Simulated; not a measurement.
# CaBi: course of a relaxation

All numbers below come from an electronic-structure code, DFT PBE, scalar-relativistic, plane waves, PAW. Settings: 420 eV cutoff, 15×15×8 k-mesh, Gaussian smearing of 0.10 eV, no spin polarisation.

What was changed in BiPb: Pb → Ca on all its sites, cell and atoms relaxed.

Spin–orbit coupling is left out, which can shift energies with elements as heavy as these.

Input:

```yaml
crystal:
  lattice:
    - [3.7605572352, 0.0, 0.0]
    - [-1.8802786176, 3.2567380981, 0.0]
    - [0.0, 0.0, 6.3809129752]
  atoms:
    - { symbol: Bi, position: [0.0, 0.0, 0.5] }
    - { symbol: Ca, position: [0.6666666667, 0.3333333333, 0.0] }
basis:
  ecutwfc: 420
kpoints:
  mp_grid: { grid: [15, 15, 8] }
hamiltonian:
  xc: pbe
scf:
  occupations: { method: gaussian, width: 0.1 }
output:
  forces: true
  stress: true
  eigenvalues: true
relax:
  adjacent_minimum: "off"
  f_tol: 0.01
  max_steps: 60
  cell: { stress_tol: 0.1 }
```

F is the free energy. Steps run on the plane waves of an earlier cell, but the last one, and at times one on the way, on a freshly chosen basis, so a repeated geometry can differ a little in energy.

Steps:

```tsv
step	F − F(1) (eV)	largest force component (eV/Å)	V (Å³/atom)	P (GPa)
1	0.0000	0.000	39.074	-4.01
2	-0.2030	0.000	36.554	-3.13
3	-0.3776	0.000	34.586	-2.12
4	-0.5154	0.000	32.942	-0.81
5	-0.6233	0.000	31.831	0.53
6	-0.7372	0.000	32.095	0.88
7	-0.7722	0.000	33.291	0.57
8	-0.7799	0.000	33.776	-0.25
9	-0.7805	0.000	33.539	0.01
10	-0.7807	0.000	33.539	0.02
```

Relaxed structure:

```
CELL_PARAMETERS angstrom
4.07919 0.00000 0.00000
-2.03959 3.53268 0.00000
0.00000 0.00000 4.65488
ATOMIC_POSITIONS crystal
Bi 0.00000 0.00000 0.50000
Ca 0.66667 0.33333 0.00000
```

The structure is hexagonal, space group P-6m2 (No. 187). Conventional cell: a = 4.079 Å, b = 4.079 Å, c = 4.655 Å, α = 90.00°, β = 90.00°, γ = 120.00°. Around Bi (site symmetry -6m2) lie 6 Ca at 3.31 Å. Ca (site symmetry -6m2) is surrounded by 6 Bi at 3.31 Å.

The run converged. The run took about 3 core-minutes.